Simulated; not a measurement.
## KSe: an elastic constant from a strain scan

Computed with DFT PBE, scalar-relativistic, plane waves, PAW. Settings: plane waves to 420 eV, k-mesh 12×12×12 (Γ-centred), Gaussian smearing 0.15 eV. Collinear spins, started from moments 0.0, 0.9 μB in atom order; the magnetic state may not be the lowest. Energies are free energies at this smearing, counted from the undisturbed cell; pressure is positive in compression.

Reference structure (as given, not relaxed at this level; it stands at 0.1 GPa, and it needn't be the usual structure):

```
K Se
1.0
     0.00000    3.37271    3.37271
     3.37271    0.00000    3.37271
     3.37271    3.37271    0.00000
K Se
1 1
Direct
  0.00000 0.00000 0.00000
  0.50000 0.50000 0.50000
```

The cell is strained by ε times the Voigt pattern (1, 1, 0, 0, 0, 0) (xx, yy, zz, yz, xz, xy; engineering shear) with fractional coordinates fixed. The cell holds 2 atoms in V0 = 76.73 Å³. The stress column is τ = (1/V0) dE/dε, got from the stress tensor σ (compression positive) at each point as −det(1 + εP) σ : P(1 + εP)⁻¹, with P the pattern as a tensor.

| ε | ΔE (meV/atom) | τ (GPa) |
| --- | --- | --- |
| -0.0600 | ? | ? |
| -0.0300 | 9.483 | -2.661 |
| 0.0000 | 0.000 | -0.126 |
| 0.0150 | 1.333 | 0.839 |
| 0.0450 | 12.904 | 2.286 |

Task: Which combination of elastic constants does this scan measure, and how large is it?

Result: For small ε, τ = τ0 + Kε with K = pᵀCp, which for this pattern is 2(C11 + C12) in the cubic axes. The parabola through τ at ε = -0.0300, 0 and 0.0150 has slope K = 71 GPa at zero. The energies per cell, E = NΔE, of the same two points give K = 2[E(ε₊)/ε₊ − E(ε₋)/ε₋]/[(ε₊ − ε₋)V0] = 75 GPa, in agreement.

Task: Predict the withheld row at ε = -0.0600 from the harmonic law, and compare.

Result: ΔE = V0(τ0 ε + Kε²/2)/N = 32.430 meV/atom and τ = -4.39 GPa. The calculation gives 40.676 meV/atom and -6.22 GPa: the energy lies 25 % above the harmonic value, as bonds stiffen under compression.

In a metal these slopes depend on the k mesh and the smearing.

Timing: 5 of the runs behind this (PBE single point; inputs of 2 atoms) took 9.6 to 24 s of wall time each (median 21 s), on one thread (processor not recorded). The program was a development build.
